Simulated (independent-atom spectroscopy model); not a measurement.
# X-ray reflectivity of AlAs / SiO₂

Simulated: specular X-ray reflectivity by Parratt recursion with Névot-Croce roughness and Henke factors; no beam divergence or background; θ is the grazing angle of incidence, not 2θ. Photon energy 8047.8 eV; layers from the top.

```csv
layer,density (g/cm³),thickness (nm),roughness of its top (nm)
AlAs,3.49,1.64,0.19
SiO₂,2.2,substrate,0.42
```

(θ (°), log₁₀ R): (0.100, -0.01), (0.150, -0.02), (0.200, -0.03), (0.250, -0.93), (0.300, -1.42), (0.350, -1.75), (0.400, -2.00), (0.450, -2.20), (0.500, -2.38), (0.550, -2.53), (0.600, -2.66), (0.650, -2.79), (0.700, -2.90), (0.750, -3.00), (0.800, -3.10), (0.850, -3.19), (0.900, -3.27), (0.950, -3.36), (1.000, -3.44), (1.050, -3.52), (1.100, -3.59), (1.150, -3.67), (1.200, -3.74), (1.250, -3.82), (1.300, -3.89), (1.350, -3.96), (1.400, -4.03), (1.450, -4.10), (1.500, -4.18), (1.550, -4.25), (1.600, -4.32), (1.650, -4.39), (1.700, -4.46), (1.750, -4.53), (1.800, -4.60), (1.850, -4.67), (1.900, -4.73), (1.950, -4.80), (2.000, -4.87), (2.050, -4.94), (2.100, -5.00), (2.150, -5.06), (2.200, -5.13), (2.250, -5.19), (2.300, -5.24), (2.350, -5.30), (2.400, -5.35), (2.450, -5.40), (2.500, -5.45), (2.550, -5.50)

The reflectivity stays below one half from 0.25° on. Away from its ends the grid shows no minima deeper than 0.02 in log₁₀ R, and log₁₀ R is -5.5 at 2.55°.
